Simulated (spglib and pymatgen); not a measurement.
```yaml
crystal:
  lattice:
    - [1.82339, -7.29594, 0.00000]
    - [1.82339, 7.29594, 0.00000]
    - [0.00000, 0.00000, 3.64861]
  atoms:
    - { symbol: Hf, position: [0.89426, 0.10574, 0.25000] }
    - { symbol: Hf, position: [0.10574, 0.89426, 0.75000] }
    - { symbol: Si, position: [0.25021, 0.74979, 0.25000] }
    - { symbol: Si, position: [0.74979, 0.25021, 0.75000] }
    - { symbol: Si, position: [0.44717, 0.55283, 0.75000] }
    - { symbol: Si, position: [0.55283, 0.44717, 0.25000] }
```

Q: Convert this structure to an XYZ file.

A: 
```xyz
6
Lattice="1.8234 -7.2959 0.0000 1.8234 7.2959 0.0000 0.0000 0.0000 3.6486" Properties=species:S:1:pos:R:3 pbc="T T T"
Hf     1.8234    -5.7530     0.9122
Hf     1.8234     5.7530     2.7365
Si     1.8234     3.6449     0.9122
Si     1.8234    -3.6449     2.7365
Si     1.8234     0.7709     2.7365
Si     1.8234    -0.7709     0.9122
```

Coordinates from mp-1069 of the Materials Project (computed, not measured). Worked out with spglib and pymatgen to 0.01 Å.
